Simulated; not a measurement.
Given:

BeCo:
```
CELL_PARAMETERS angstrom
      2.56587     0.00000     0.00000
      0.00000     2.56587     0.00000
      0.00000     0.00000     2.56587
ATOMIC_POSITIONS crystal
  Be 0.50000 0.50000 0.50000
  Co 0.00000 0.00000 0.00000
```
The run is spin-polarised; directions of the spins, atom by atom: 0 ↑.

This is the PBEsol-relaxed structure.

Task: All from PBEsol in a plane-wave PAW code, unless another level is named. Estimate the Debye temperature from the elastic constants.

Result: 717 K.

Task: What about the elastic constants (relaxed ions, GPa)?

Result: C11 = 337, C12 = 149, C44 = 163.

Space group Pm-3m (CsCl type). The cell is a constructed one: a structure type filled with these elements; the Crystallography Open Database files this formula in space group No. 221, but the cells were not matched. Its standing as an ambient phase is unchecked. Symmetry was held in the PBEsol relaxation; its stability against distortions is not shown here. Magnetic state: ferromagnetic, the only order run, not a proven ground state. The cell computed holds one magnetic atom, so no antiferromagnetic order was within reach. As this level gives no gap, shear constants depend on the k-mesh and smearing (Fermi–Dirac, 0.1 eV here).

Potentials: the earlier of the program's two PAW sets. The files were generated under PBE; for other functionals the program regenerates the frozen cores, and for LDA and PBEsol the local potential too.
